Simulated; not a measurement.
An input:

Input:
```yaml
crystal:
  lattice:
    - [3.3768855275, 0.0, 0.0]
    - [0.0, 3.3768855275, 0.0]
    - [0.0, 0.0, 10.2489515312]
  atoms:
    - { symbol: Ta, position: [0.5, 0.0, 0.7668410272] }
    - { symbol: Ta, position: [0.0, 0.5, 0.2331589728] }
    - { symbol: Ta, position: [0.0, 0.5, 0.9256578358] }
    - { symbol: Ta, position: [0.5, 0.0, 0.0743421642] }
    - { symbol: Se, position: [0.0, 0.5, 0.6481260287] }
    - { symbol: Se, position: [0.5, 0.0, 0.3518739713] }
kpoints:
  mp_grid: { grid: [12, 12, 4] }
  band_path:
    path:
      - [[0.0, 0.0, 0.0], [0.0, 0.5, 0.0], [0.5, 0.5, 0.0], [0.0, 0.0, 0.0], [0.0, 0.0, 0.5], [0.0, 0.5, 0.5], [0.5, 0.5, 0.5], [0.0, 0.0, 0.5]]  # Γ-X-M-Γ-Z-R-A-Z
      - [[0.0, 0.5, 0.0], [0.0, 0.5, 0.5]]  # X-R
      - [[0.5, 0.5, 0.0], [0.5, 0.5, 0.5]]  # M-A
    npoints: 12
hamiltonian:
  xc: r2scan
  pseudopotentials: { paw: { folder: ./paw }, kind: paw }
scf:
  n_extra_bands: 12
  convergence: { dr2_threshold: 0.0000000001 }
  occupations: { method: gaussian, width: 0.05 }
checkpoint: { write: metal.run }
output:
  forces: true
  stress: true
  eigenvalues: true
  cutoff_correction: 700 eV
  dos:
    e_range: [-15.0, 12.0]
    de: 0.05
    nscf_kmesh: { grid: [18, 18, 6] }
    projected: { site_lists: { cell: [Se, Ta] } }
```

Task: How many symmetry operations and irreducible k-points will the run report?

Result: 16 operations, 84 of 576 k-points.

Task: With a cutoff of 500 eV, how many plane waves at Γ?

Result: 2965.

It took roughly 3 core-minutes on shared server cores.

Space group P4/nmm. The first step of the workflow began from a Materials Project structure, measured or hypothetical; the Crystallography Open Database files this formula in space group No. 129, but the cells were not matched. Whether it is the stable phase at ambient conditions was not checked. The cell was relaxed with r²SCAN under the symmetry of its start; whether a distortion lowers the energy is not shown. The run is not spin-polarised. A crystal of weakly bound layers computed without a dispersion correction: the cell and the soft elastic constants depend strongly on that. Scalar-relativistic: spin–orbit coupling is off unless named, which matters more the heavier the elements.

Potentials: the earlier of the program's two PAW sets. The files were generated under PBE; for other functionals the program regenerates the frozen cores, and for LDA and PBEsol the local potential too.

The program is a plane-wave DFT code.
